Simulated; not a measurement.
## Zone-centre modes in Rb$_{2}$ScTlBr$_{6}$

Method: DFT PBE+D3(BJ), scalar-relativistic, plane waves, PAW. Settings: plane waves to 420 eV, k-mesh 4×4×4 (Γ-centred), Gaussian smearing 0.05 eV. Spin–orbit coupling is left out, which can shift energies with elements as heavy as these. No spin polarisation.

Reference structure (relaxed at this level; it needn't be the usual structure):

```
Rb Sc Tl Br
1.0
     0.00000    5.74353    5.74353
     5.74353    0.00000    5.74353
     5.74353    5.74353    0.00000
Rb Sc Tl Br
2 1 1 6
Cartesian
  8.6153 8.6153 8.6153
  2.8718 2.8718 2.8718
  0.0000 0.0000 0.0000
  5.7435 5.7435 5.7435
  2.6361 5.7435 5.7435
  5.7435 5.7435 2.6361
  8.8510 5.7435 5.7435
  5.7435 2.6361 5.7435
  5.7435 8.8510 5.7435
  5.7435 5.7435 8.8510
```

Harmonic modes by finite displacements of 0.02 Å, without the LO–TO term.

At this geometry, is the structure stable against these modes?

No: 6 modes are unstable, the strongest at 38i cm⁻¹.

List the wavenumbers in cm⁻¹.

38i, 38i, 38i, 10i, 10i, 10i, 0, 0, 0, 16, 16, 16, 33, 33, 33, 47, 47, 47, 76, 76, 76, 116, 116, 116, 141, 141, 183, 231, 231, 231.

Cost: 1 run of about 4.2 core-minutes, on Intel Xeon Processor @ 2.50GHz (Skylake/Cascade Lake) (shared hosts).